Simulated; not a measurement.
Input file for the program:

Input:
```yaml
crystal:
  lattice:
    - [-2.7809290296, 2.7809290296, 2.3783852369]
    - [2.7809290296, -2.7809290296, 2.3783852369]
    - [2.7809290296, 2.7809290296, -2.3783852369]
  atoms:
    - { symbol: B, position: [0.25, 0.25, 0.0] }
    - { symbol: B, position: [0.75, 0.75, 0.0] }
    - { symbol: W, position: [0.6698972113, 0.8301027887, 0.5] }
    - { symbol: W, position: [0.3301027887, 0.1698972113, 0.5] }
    - { symbol: W, position: [0.8301027887, 0.3301027887, 0.1602055775] }
    - { symbol: W, position: [0.1698972113, 0.6698972113, 0.8397944225] }
kpoints:
  mp_grid: { grid: [11, 11, 11] }
hamiltonian:
  xc: r2scan
  pseudopotentials: { kind: paw }
scf:
  occupations: { method: gaussian, width: 0.05 }
relax:
  f_tol: 0.01
  max_steps: 60
  cell: { stress_tol: 0.015 }
output: { eigenvalues: true }
```

Output (shortened):

```
Pseudopotential: B, paw, valence charge 3
Pseudopotential: W, paw, valence charge 14
Functional definition: r2SCAN
Crystal: 6 atoms, lattice volume = 73.574 Å³
Basis set: ecut = 500 eV, 1881 PW (Γ), exchange–correlation on 144×144×144 points (64 copies of the dense FFT grid, shifted against one another)
Bands: 38, of which v1, the nominal top of the filled ones, is band 31 counted from 1 (30 counted from 0)
Symmetry: 16 space group operations
Space group: I4/mcm (ITA 140), of the structure as read, at distance tolerance 4.2e-5 Å
k-points: 126 of 1331
SCF iter   1: F=—  HF=-41903.791787 eV  |F-HF|=—  |Δ(HF+E_count)|=         —  Δρ=9.09e-3  dr2=5.35e-2  dr2_τ=4.04e-1  ethr=1.77e-3  ⟨swp⟩=6.2  Hψ=19312  notcnv=0  defer=14
preconditioner: auto → Kerker (q_TF=auto, 2.652 Å⁻¹)
SCF iter   2: F=—  HF=-41903.902680 eV  |F-HF|=—  |Δ(HF+E_count)|=   1.11e-1  Δρ=5.64e-3  dr2=1.45e-2  dr2_τ=6.68e-4  ethr=8.63e-5  ⟨swp⟩=2.0  Hψ=8365  notcnv=0  defer=203
SCF iter   3: F=—  HF=-41903.905294 eV  |F-HF|=—  |Δ(HF+E_count)|=   2.61e-3  Δρ=7.77e-4  dr2=2.12e-4  dr2_τ=7.09e-5  ethr=2.34e-5  ⟨swp⟩=2.0  Hψ=6472  notcnv=0  defer=203
SCF iter   4: F=—  HF=-41903.905389 eV  |F-HF|=—  |Δ(HF+E_count)|=   9.54e-5  Δρ=2.47e-4  dr2=2.15e-5  dr2_τ=2.44e-6  ethr=3.42e-7  ⟨swp⟩=2.8  Hψ=8475  notcnv=0  defer=203
SCF iter   5: F=—  HF=-41903.905406 eV  |F-HF|=—  |Δ(HF+E_count)|=   1.64e-5  Δρ=3.03e-5  dr2=4.07e-7  dr2_τ=7.46e-8  ethr=3.47e-8  ⟨swp⟩=2.8  Hψ=8075  notcnv=0  defer=203
SCF iter   6: F=-41903.905406 eV  HF=-41903.905406 eV  |F-HF|=1.62e-9  |Δ(HF+E_count)|=   1.73e-7  Δρ=4.30e-6  dr2=1.01e-8  dr2_τ=4.41e-9  ethr=1.61e-10  ⟨swp⟩=10.3  Hψ=21112  notcnv=0
SCF 1 converged in 6 iterations: F = -41903.905406 eV  dr2 = 1.01e-8
relax step   1: F+E_penalty+E_count = -41903.90540576 eV  Δ(F+E_penalty+E_count) = +0.000e0 eV  max|allowed force component| = 5.513e-3 eV/Å  Δτ_max = 0.0000 Å  P = -0.037 GPa  Ω = 73.574 Å³  (6 SCF iters, dr2 threshold 1.00e-7 eV, accepted)
Crystal: 6 atoms, lattice volume = 73.553 Å³
iter 1 solved again at ethr=1.39e-7 eV; its pass at ethr=3.10e-3 eV (dr2=8.60e-5 eV) is discarded
SCF iter   1: F=—  HF=-41903.905337 eV  |F-HF|=—  |Δ(HF+E_count)|=         —  Δρ=3.74e-4  dr2=9.27e-5  dr2_τ=2.59e-4  ethr=1.39e-7  ⟨swp⟩=2.9  Hψ=22934  notcnv=0
preconditioner: auto → Kerker (q_TF=auto, 2.652 Å⁻¹)
SCF iter   2: F=—  HF=-41903.905437 eV  |F-HF|=—  |Δ(HF+E_count)|=   1.00e-4  Δρ=1.70e-4  dr2=1.70e-5  dr2_τ=1.07e-6  ethr=1.39e-7  ⟨swp⟩=2.9  Hψ=8577  notcnv=0
SCF iter   3: F=—  HF=-41903.905433 eV  |F-HF|=—  |Δ(HF+E_count)|=   3.77e-6  Δρ=5.25e-5  dr2=1.85e-6  dr2_τ=1.26e-7  ethr=2.75e-8  ⟨swp⟩=2.1  Hψ=5992  notcnv=0
SCF iter   4: F=-41903.905433 eV  HF=-41903.905433 eV  |F-HF|=1.56e-9  |Δ(HF+E_count)|=   2.12e-7  Δρ=8.54e-6  dr2=3.80e-8  dr2_τ=4.11e-9  ethr=9.69e-11  ⟨swp⟩=4.1  Hψ=21129  notcnv=0
SCF 2 converged in 4 iterations: F = -41903.905433 eV  dr2 = 3.80e-8
relax step   2: F+E_penalty+E_count = -41903.90543317 eV  Δ(F+E_penalty+E_count) = -2.741e-5 eV  max|allowed force component| = 4.008e-3 eV/Å  Δτ_max = 0.0004 Å  P = +0.052 GPa  Ω = 73.553 Å³  energy of the carried Pulay correction = +9.958e-6 eV  (4 SCF …
Crystal: 6 atoms, lattice volume = 73.566 Å³
iter 1 solved again at ethr=2.31e-8 eV; its pass at ethr=3.10e-3 eV (dr2=1.43e-5 eV) is discarded
SCF iter   1: F=—  HF=-41903.905432 eV  |F-HF|=—  |Δ(HF+E_count)|=         —  Δρ=1.58e-4  dr2=1.60e-5  dr2_τ=5.06e-5  ethr=2.31e-8  ⟨swp⟩=3.0  Hψ=22891  notcnv=0
preconditioner: auto → Kerker (q_TF=auto, 2.652 Å⁻¹)
SCF iter   2: F=—  HF=-41903.905453 eV  |F-HF|=—  |Δ(HF+E_count)|=   2.08e-5  Δρ=7.15e-5  dr2=2.88e-6  dr2_τ=1.85e-7  ethr=2.31e-8  ⟨swp⟩=2.3  Hψ=8192  notcnv=0
SCF iter   3: F=—  HF=-41903.905453 eV  |F-HF|=—  |Δ(HF+E_count)|=   1.04e-7  Δρ=2.18e-5  dr2=2.98e-7  dr2_τ=2.35e-8  ethr=4.64e-9  ⟨swp⟩=2.0  Hψ=6095  notcnv=0
SCF iter   4: F=-41903.905453 eV  HF=-41903.905453 eV  |F-HF|=1.42e-9  |Δ(HF+E_count)|=   2.75e-8  Δρ=4.05e-6  dr2=1.01e-8  dr2_τ=8.33e-10  ethr=6.29e-11  ⟨swp⟩=3.8  Hψ=19396  notcnv=0
SCF 3 converged in 4 iterations: F = -41903.905453 eV  dr2 = 1.01e-8
relax step   3: F+E_penalty+E_count = -41903.90545310 eV  Δ(F+E_penalty+E_count) = -1.993e-5 eV  max|allowed force component| = 2.288e-4 eV/Å  Δτ_max = 0.0002 Å  P = -0.005 GPa  Ω = 73.566 Å³  energy of the carried Pulay correction = +3.741e-6 eV  (4 SCF …
Crystal: 6 atoms, lattice volume = 73.566 Å³
iter 1 solved again at ethr=5.77e-9 eV; its pass at ethr=3.10e-3 eV (dr2=3.58e-6 eV) is discarded
SCF iter   1: F=—  HF=-41903.905448 eV  |F-HF|=—  |Δ(HF+E_count)|=         —  Δρ=4.44e-6  dr2=1.03e-8  dr2_τ=7.61e-9  ethr=5.77e-9  ⟨swp⟩=4.1  Hψ=35284  notcnv=0
preconditioner: auto → Kerker (q_TF=auto, 2.652 Å⁻¹)
SCF iter   2: F=—  HF=-41903.905448 eV  |F-HF|=—  |Δ(HF+E_count)|=  2.47e-10  Δρ=2.74e-6  dr2=4.11e-9  dr2_τ=5.09e-10  ethr=1.66e-11  ⟨swp⟩=2.3  Hψ=6762  notcnv=0
SCF iter   3: F=—  HF=-41903.905448 eV  |F-HF|=—  |Δ(HF+E_count)|=  5.09e-10  Δρ=2.69e-7  dr2=4.99e-11  dr2_τ=1.37e-11  ethr=6.63e-12  ⟨swp⟩=2.3  Hψ=7209  notcnv=0
SCF iter   4: F=-41903.905448 eV  HF=-41903.905448 eV  |F-HF|=4.37e-11  |Δ(HF+E_count)|=  2.18e-11  Δρ=7.38e-8  dr2=2.94e-12  dr2_τ=8.03e-13  ethr=1.00e-12  ⟨swp⟩=7.9  Hψ=23613  notcnv=0
SCF 4 converged in 4 iterations: F = -41903.905448 eV  dr2 = 2.94e-12
relax step   4: F+E_penalty+E_count = -41903.90544816 eV  Δ(F+E_penalty+E_count) = +4.934e-6 eV  max|allowed force component| = 2.434e-4 eV/Å  Δτ_max = 0.0000 Å  P = -0.005 GPa  Ω = 73.566 Å³  stress off target by 5.56e-3 GPa  SCF on the basis re-selected at …
basis re-selected at this cell: Δ(F+E_penalty+E_count) = +4.934e-6 eV, ΔP =  0.000 GPa vs the last step
the relaxation is at rest under the 16 symmetry operations that the run kept from its start: a minimum is not shown …
SCF converged after 4 iterations
Stability not checked: this state was not tested for a lower state beside it, because too few of the mixer's solves of this state at the end of the SCF gave a …
Free energy (F): -41903.905448 eV
Harris-Foulkes:  -41903.905448 eV  (|F-HF|=4.37e-11)
Internal energy: -41903.901693 eV  (E = F + TS)
E sigma→0 (E₀):  -41903.903570 eV
Entropy (-TS):   -0.003755 eV (-0.626 meV/atom)
Fermi energy:    21.668891 eV
--- Per-component energies (eV) ---
  E_band       = -353.665259
  E_kinetic    = 1905.389263
  E_local      = -2533.662195  (includes V_loc(G=0)·N_el)
  E_nonlocal   = 24.647175
  E_hartree    = 928.927002
  E_xc         = -1062.075026
  E_vxc        = -1126.589033  (∫ρ·V_xc dr)
  E_paw        = -34532.974716  (= ΣΔE_a)
  E_vpaw       = -538.992098  (= ΣTr[D̂ρ^β])
  E_aug_tail   = -0.000198  (compensation charges beyond the density's cutoff)
  E_vtau       = 57.687830  (kinetic-family band-sum trace: ∫τ·v_τ [+ j·A + Jᵃ·Aᵃ] dr)
  E_ewald      = -6631.764318
  E_core_change = -2.388679  (= ΣΔE_core)
  E_smearing   = -0.003755  (= −TS)
  E_closure    = 0.000000  (closes the sum)
  Σ components = -41903.905448   (vs F -41903.905448, Δ=0.00e0)
  [band-id]    e_kinetic+e_local+e_nonlocal+2·e_hartree+e_vxc+e_vpaw+e_augmentation_tail+e_vtau = -353.665252   (vs E_band -353.665259, Δ=6.52e-6)
--- Forces (eV/Å), atoms counted from 1 ---
  atom   1  B      0.00000000     0.00000000     0.00000000
  atom   2  B      0.00000000     0.00000000     0.00000000
  atom   3  W      0.00024339    -0.00024339     0.00000000
  atom   4  W     -0.00024339     0.00024339     0.00000000
  atom   5  W      0.00024339     0.00024339     0.00000000
  atom   6  W     -0.00024339    -0.00024339     0.00000000
  max |Σ_I F_I| component: 7.63e-17 eV/Å
--- Stress (GPa, compression-positive) ---
       -0.004401       0.000000       0.000000
        0.000000      -0.004401       0.000000
        0.000000       0.000000      -0.005560
  P = ⅓ Tr σ = -0.0048 GPa (-0.048 kbar)
--- Band table (eV; the first three rows and the last of 126) ---
  k-point 0: bands = ["-54.4067", "-54.3120", "-54.2336", "-54.2336", "-18.3878", "-18.3551", "-18.3551", "-18.2604", "-18.2604", "-18.1328", "-18.0752", "-17.7864", "-17.7347", "-17.4245", "-17.3946", "-17.3946", "8.6197", "12.8475", "15.3089", "16.7132", …
  k-point 1: bands = ["-54.4039", "-54.3125", "-54.2359", "-54.2336", "-18.3917", "-18.3655", "-18.3553", "-18.2619", "-18.2604", "-18.1162", "-18.0509", "-17.7998", "-17.7210", "-17.4271", "-17.4178", "-17.3960", "8.7249", "12.9125", "15.0998", "16.2891", …
  k-point 2: bands = ["-54.3961", "-54.3137", "-54.2426", "-54.2337", "-18.3918", "-18.3908", "-18.3557", "-18.2581", "-18.2580", "-18.0781", "-17.9998", "-17.8365", "-17.6849", "-17.4796", "-17.4352", "-17.4005", "9.0276", "13.1016", "14.7095", "15.8549", …
  k-point 125: bands = ["-54.3188", "-54.3160", "-54.2888", "-54.2635", "-18.6732", "-18.4413", "-18.3977", "-18.1608", "-18.1205", "-18.0889", "-17.7756", "-17.7656", "-17.5618", "-17.5611", "-17.5136", "-17.5079", "11.9017", "13.3640", "14.1950", "14.2001", …
--- Relaxed structure (3 steps of the walk, 3 accepted, 1 SCFs on fresh bases) ---
  F+E_penalty+E_count = -41903.90544816 eV   max|allowed force component| = 2.434e-4 eV/Å   (the final SCF, on the basis selected at the relaxed cell)
  cell:  # Å, volume = 73.5660 Å³
    - [-2.780013739593645, 2.780013739593645, 2.3797058625945273]
    - [2.780013739593645, -2.780013739593645, 2.3797058625945273]
    - [2.780013739593645, 2.780013739593645, -2.3797058625945273]
  atoms:
    - { symbol: B, position: [0.25, 0.25, 0.0] }
    - { symbol: B, position: [0.75, 0.75, 0.0] }
    - { symbol: W, position: [0.6698678544745971, 0.8301321455254029, 0.5] }
    - { symbol: W, position: [0.3301321455254029, 0.16986785447459712, 0.5] }
    - { symbol: W, position: [0.8301321455254029, 0.33013214552540293, 0.16026429105080583] }
    - { symbol: W, position: [0.16986785447459704, 0.6698678544745971, 0.8397357089491941] }
```

Cost: roughly 3.0 core-minutes on shared cores.

The first step of the workflow began from a Materials Project structure, measured or hypothetical; the Crystallography Open Database files this formula in space group No. 140, but the cells were not matched. Its standing as an ambient phase is unchecked. The r²SCAN relaxation kept the symmetry of its start; its stability against distortions is not shown here. The run is not spin-polarised. Scalar-relativistic: spin–orbit coupling is off unless named, which matters more the heavier the elements.

Potentials: the later of the program's two PAW sets.

The program is a plane-wave DFT code.
